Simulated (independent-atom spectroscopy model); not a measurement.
**Angle-resolved photoemission from 0.93 nm AlAs on Al₂O₃**

Simulated: angle-resolved photoelectron peak ratio of a uniform film on a substrate, with effective attenuation lengths from TPP-2M inelastic mean free paths (nominal band gaps) corrected for elastic scattering by the single-scattering albedo, Dirac-Hartree-Slater cross sections, magic-angle geometry in the dipole approximation. Angles are from the surface normal. Film AlAs (3.5 g/cm³) on Al₂O₃ (3.95 g/cm³), photon energy 1486.7 eV, peaks As 3p3/2 (film) and O 1s (substrate).

Attenuation lengths: 2.63 nm for the film peak in the film, 1.97 nm for the substrate peak in the film and 2.06 nm in the substrate.

The ratio is R = R∞·[1 − exp(−d/(L_f cos θ))]/exp(−d/(L_s cos θ)), with L_f and L_s the first two lengths and R∞ = 0.3483 the ratio of the bulk signals, which holds the third.

```
emission angle (°)  film/substrate ratio
                 0                 0.166
                10                 0.170
                20                 0.181
                30                 0.201
                40                 0.239
                45                 0.267
                50                 0.307
                55                 0.365
```
